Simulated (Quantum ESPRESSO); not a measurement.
Field gradients of Rb$_{2}$GeF$_{6}$ from a PBE PAW density (pw.x of a modified build of Quantum ESPRESSO, JTH datasets) with the all-electron reconstruction of Petrilli and co-workers. The input of pw.x:

```
&CONTROL
  calculation = 'scf'
  prefix = 'x'
  pseudo_dir = './pseudo'
  outdir = './out'
  tprnfor = .true.
/
&SYSTEM
  ibrav = 0
  nat = 9
  ntyp = 3
  ecutwfc = 45
  ecutrho = 180
  occupations = 'fixed'
  nbnd = 41
/
&ELECTRONS
  conv_thr = 1e-11
/
ATOMIC_SPECIES
Rb 85.468 Rb.GGA_PBE-JTH.UPF
Ge 72.630 Ge.GGA_PBE-JTH.UPF
F 18.998 F.GGA_PBE-JTH.UPF
CELL_PARAMETERS angstrom
    5.818560098102     0.000000000000     0.000000000000
   -2.909280049051     5.039020858402     0.000000000000
    0.000000000000     0.000000000000     4.749750000000
ATOMIC_POSITIONS crystal
Rb     0.333333000000     0.666667000000     0.698470000000
Rb     0.666666333333     0.333333666667     0.301530000000
Ge    -0.000000333333     0.000000333333     0.000000000000
F      0.850825246954     0.149174753046     0.777286639297
F      0.149174086380     0.850825913620     0.222713360703
F      0.850825246954     0.701651493908     0.777286639297
F      0.149174086380     0.298349172759     0.222713360703
F      0.298348506092     0.149174753046     0.777286639297
F      0.701650827241     0.850825913620     0.222713360703
K_POINTS automatic
5 5 5 0 0 0
```
The cell was made here from a computed Materials Project entry: F4 and its equivalents moved by 0.04 Å along (-0.04, 0.02, -1.00), space group kept. The parent is Rb2GeF6 in P-3m1; whether this form has been observed was not checked. Stability against distortions was not tested.

Vzz is the sum of three terms, each taken along its main axis: the smooth valence density, the ions (nucleus and frozen core) with the augmentation charges of all other spheres, and the all-electron minus smooth density in the atom's own sphere. The split hangs on the datasets.  Cores are frozen. Against all-electron runs on small test molecules, this scheme's |Vzz| missed by −6 to +4 % (−29 % in KF) on F. Rb, Ge had no test against all-electron runs.

```json
[
 {"site": "Rb (atoms 1, 2)", "smooth valence density": "0.052", "ions and other spheres": "-0.047", "own sphere": "(withheld)", "Vzz (a.u.)": "(withheld)"},
 {"site": "Ge (atom 3)", "smooth valence density": "0.003", "ions and other spheres": "-0.003", "own sphere": "(withheld)", "Vzz (a.u.)": "(withheld)"},
 {"site": "F (atoms 4, 5, 6, 7, 8, 9)", "smooth valence density": "-0.045", "ions and other spheres": "0.303", "own sphere": "(withheld)", "Vzz (a.u.)": "(withheld)"}
]
```

### Question
What belongs in the gaps?

### Answer

- Rb (atoms 1, 2), own sphere: 0.143
- Rb (atoms 1, 2), Vzz (a.u.): 0.147
- Ge (atom 3), own sphere: 0.023
- Ge (atom 3), Vzz (a.u.): 0.023
- F (atoms 4, 5, 6, 7, 8, 9), own sphere: 1.222
- F (atoms 4, 5, 6, 7, 8, 9), Vzz (a.u.): 1.480
